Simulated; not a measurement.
Starting cell, ZrN (rock salt):

```yaml
crystal:
  lattice:
    - [0.00000, 2.29307, 2.29307]
    - [2.29307, 0.00000, 2.29307]
    - [2.29307, 2.29307, 0.00000]
  atoms:
    - { symbol: N, position: [0.00000, 0.00000, 0.00000] }
    - { symbol: Zr, position: [0.50000, 0.50000, 0.50000] }
```

Scan: atom 1 (N, nearest neighbour Zr at 2.293 Å; its periodic images, 3.2 Å or more away, move with it) is displaced along Cartesian z, direction (0.000, 0.000, 1.000) in Cartesian axes, by s. The other atoms stay.

Level of theory: r2SCAN (plane waves to 500 eV, PAW, scalar-relativistic). k mesh 14×14×14 (Γ-centred), Fermi-Dirac smearing 0.05 eV. With partly filled bands, energies and forces of such displacements shift with the k mesh and the smearing. F∥ is the force on the atom along that direction. ZrN is run without spin polarisation. ZrN was relaxed with its symmetry unable to fall.

```json
[
 {"s (Å)": "-0.230", "F∥ (eV/Å)": "2.520"},
 {"s (Å)": "-0.184", "F∥ (eV/Å)": "1.979"},
 {"s (Å)": "-0.138", "F∥ (eV/Å)": "1.474"},
 {"s (Å)": "-0.092", "F∥ (eV/Å)": "0.975"},
 {"s (Å)": "-0.046", "F∥ (eV/Å)": "0.489"},
 {"s (Å)": "0.000", "F∥ (eV/Å)": "0.000"},
 {"s (Å)": "0.046", "F∥ (eV/Å)": "-0.489"},
 {"s (Å)": "0.092", "F∥ (eV/Å)": "-0.975"},
 {"s (Å)": "0.138", "F∥ (eV/Å)": "-1.474"},
 {"s (Å)": "0.184", "F∥ (eV/Å)": "-1.979"},
 {"s (Å)": "0.230", "F∥ (eV/Å)": "-2.520"}
]
```

**Question.** What is the force constant k = d²E/ds² of this move at s = 0?

**Answer.** 10.7 eV/Å². The forces along the line at the two nearest points give (0.489 − (-0.489)) / (2·0.046) = 10.63 eV/Å²; the next pair corrects for the finite step.

**Question.** With two atoms in the cell this is the zone-centre optical mode. What wavenumber follows?

**Answer.** 489 cm⁻¹. Reduced mass μ = 12.14 u; ν̃ = 521.5·√(k/μ) with k = 10.66 eV/Å².

(A displaced cell: forces are minus the slopes of the energy, force constants its curvatures, and phonons follow from these.)
